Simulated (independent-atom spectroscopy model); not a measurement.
## Angle-resolved photoemission from 3.9 nm BN on InP

Simulated: angle-resolved photoelectron peak ratio of a uniform film on a substrate, with effective attenuation lengths from TPP-2M inelastic mean free paths (nominal band gaps) corrected for elastic scattering by the single-scattering albedo, Dirac-Hartree-Slater cross sections, magic-angle geometry in the dipole approximation. Angles are from the surface normal. Film BN (1.89 g/cm³) on InP (4.81 g/cm³), photon energy 1486.7 eV, peaks N 1s (film) and In 3d5/2 (substrate).

Attenuation lengths: 2.89 nm for the film peak in the film, 2.79 nm for the substrate peak in the film and 1.98 nm in the substrate.

The ratio is R = R∞·[1 − exp(−d/(L_f cos θ))]/exp(−d/(L_s cos θ)), with L_f and L_s the first two lengths and R∞ = 0.4624 the ratio of the bulk signals, which holds the third.

```csv
emission angle (°),film/substrate ratio
0,1.38
10,1.42
20,1.56
30,1.83
40,2.37
45,2.84
50,3.56
55,4.77
```
